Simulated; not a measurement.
## Does relaxation matter for the field gradients of Bi2Te2Pb5S6?

Start: an entry of the Crystallography Open Database (COD; perhaps a calculated or model structure), atoms as given.

Space group P-3m1 (No. 164); a = 4.2428, c = 27.3112 Å, γ = 120.00°.

```
site  Wyckoff  site symmetry       x       y       z
  Bi       2c            3m.  0.0000  0.0000  0.1216
  Te       2d            3m.  0.3333  0.6667  0.9441
 Pb5       2d            3m.  0.3333  0.6667  0.7514
 Pb7       2d            3m.  0.3333  0.6667  0.3741
 Pb9       1b           -3m.  0.0000  0.0000  0.5000
 S10       2d            3m.  0.3333  0.6667  0.1861
 S12       2c            3m.  0.0000  0.0000  0.3115
 S14       2d            3m.  0.3333  0.6667  0.5629
```

One atom of each set is listed.

Computed with an electronic-structure code: DFT, PBE, plane waves and PAW, scalar-relativistic, 420 eV cutoff, Γ-centred 8×8×1 k-points, Fermi–Dirac smearing 0.02 eV.

The largest force at the start is 0.059 eV/Å. Relaxing the ions at fixed cell moves them by 0.008 Å at most (atom 8, Pb) and 0.005 Å rms. End positions:

Bi (0.0000, 0.0000, 0.1219)
Te (0.3333, 0.6667, 0.9441)
Pb5 (0.3333, 0.6667, 0.7513)
Pb7 (0.3333, 0.6667, 0.3744)
Pb9 (0.0000, 0.0000, 0.5000)
S10 (0.3333, 0.6667, 0.1863)
S12 (0.0000, 0.0000, 0.3117)
S14 (0.3333, 0.6667, 0.5628)

```json
{"site": "Bi", "moved (Å)": "0.008", "first shell before": "3 S at 3.02 Å, 3 Te at 3.04 Å", "first shell after": "3 S at 3.02 Å, 3 Te at 3.04 Å", "V_zz before (10²¹ V/m²)": "-0.54", "η before": "0.00"}
{"site": "Te", "moved (Å)": "0.000", "first shell before": "3 Bi at 3.04 Å", "first shell after": "3 Bi at 3.04 Å", "V_zz before (10²¹ V/m²)": "1.21", "η before": "0.00"}
{"site": "Pb5", "moved (Å)": "0.002", "first shell before": "6 S at 2.99 Å", "first shell after": "6 S at 2.98–2.99 Å", "V_zz before (10²¹ V/m²)": "0.33", "η before": "0.00"}
{"site": "Pb7", "moved (Å)": "0.008", "first shell before": "6 S at 2.99 Å", "first shell after": "6 S at 2.99 Å", "V_zz before (10²¹ V/m²)": "0.22", "η before": "0.00"}
{"site": "Pb9", "moved (Å)": "0.000", "first shell before": "6 S at 2.99 Å", "first shell after": "6 S at 2.99 Å", "V_zz before (10²¹ V/m²)": "0.18", "η before": "0.00"}
{"site": "S10", "moved (Å)": "0.005", "first shell before": "3 Pb at 2.99 Å, 3 Bi at 3.02 Å", "first shell after": "3 Pb at 2.98 Å, 3 Bi at 3.02 Å", "V_zz before (10²¹ V/m²)": "0.36", "η before": "0.00"}
{"site": "S12", "moved (Å)": "0.004", "first shell before": "6 Pb at 2.99 Å", "first shell after": "6 Pb at 2.99 Å", "V_zz before (10²¹ V/m²)": "-0.20", "η before": "0.00"}
{"site": "S14", "moved (Å)": "0.003", "first shell before": "6 Pb at 2.99 Å", "first shell after": "6 Pb at 2.99 Å", "V_zz before (10²¹ V/m²)": "-0.11", "η before": "0.00"}
```

Question: How do the gradients change?

Answer: 

| site | V_zz after | η after | change of V_zz |
| --- | --- | --- | --- |
| Bi | -0.54 | 0.00 | 0.00 |
| Te | 1.63 | 0.00 | +0.42 |
| Pb5 | 0.34 | 0.00 | +0.01 |
| Pb7 | 0.23 | 0.00 | +0.01 |
| Pb9 | 0.22 | 0.00 | +0.04 |
| S10 | 0.31 | 0.00 | -0.05 |
| S12 | -0.15 | 0.00 | +0.05 |
| S14 | -0.17 | 0.00 | -0.06 |

The largest change of V_zz is on Te, from 1.21 to 1.63. In per cent, |V_zz| changes by +2 on Bi, +35 on Te (all sites that start above 0.5).

Spin–orbit coupling is left out, which by the program's warning shifts gradients at and beside heavy atoms such as Bi and Pb by some per cent, and by up to a factor of two. With a gap of 0.8 eV on this mesh, small gradients can still move by 0.1 × 10²¹ V/m² or more as the k-mesh gets denser.

Run times: of two timed runs behind this (inputs of 15 atoms), the shorter took 94 s of wall time and the longer 2.9 min, on one thread of Arm Neoverse N1. Launch command: `dft run input.yaml --threads 1 --pin off --max-ram 3072MiB --backend cpu --events-out ev --progress --plain --runs-dir out`. The hosts were shared with other jobs. The program was a development build.
